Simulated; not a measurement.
With DFT-PBEsol with PAW potentials, Ru in the dhcp (α-La type) structure (P6_3/mmc) relaxes to a = 2.679 Å, c = 8.607 Å. Ru on 2a has 12 nearest neighbours from 2.65 Å (cuboctahedral); Ru on 2d has 12 nearest neighbours from 2.65 Å (anticuboctahedral).

Electronic character: metallic (no gap). Gap from PBEsol with spin–orbit coupling: none (metallic).

An equation-of-state fit gives a bulk modulus of 342 GPa. The highest mode at Γ lies at 235 cm^-1.

The start of the workflow was typed in or built on a structure type. Its sites differ from those of the usual phase in this space group: another stacking or structure type. The PBEsol relaxation kept the symmetry of its start; of distortions, only those at the zone centre were tested. No spin polarisation was allowed. As this level gives no gap, phonon frequencies hold no LO–TO term and depend on the k-mesh and smearing (Fermi–Dirac, 0.1 eV here). Axis ratios of metals converge slowly with the k-mesh, so a and c are less sure than the volume. Spin–orbit coupling is left out wherever it is not named.

Potentials: the earlier of the program's two PAW sets. The files were generated under PBE; for other functionals the program regenerates the frozen cores, and for LDA and PBEsol the local potential too.
